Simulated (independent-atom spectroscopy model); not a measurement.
Simulated ion backscattering from a thin film (Rutherford cross sections with L'Ecuyer screening, mean atomic weights, no energy loss or resonances); ideal resolution, and atoms about as light as the ion give no peak. Conditions: 2 MeV ⁴He ions, scattering angle 170°.

Problem. Which composition gives this spectrum?

| energy (keV) | relative intensity |
| --- | --- |
| 1787 | 41.2 |
| 1810 | 100.0 |

In this model the signal per atom, relative to the largest, is 0.825 for the peak at 1787, 1.00 for the peak at 1810.

A. Tb₂Pr
B. Tb₃Pr
C. Tb₃Pr₂
D. TbPr₃

Solution. A. Assignments: 1787 Pr, 1810 Tb. Intensity over signal per atom gives Pr 41.2/0.825 ≈ 50, Tb 100.0/1.00 ≈ 100, in the ratio 1 : 2.
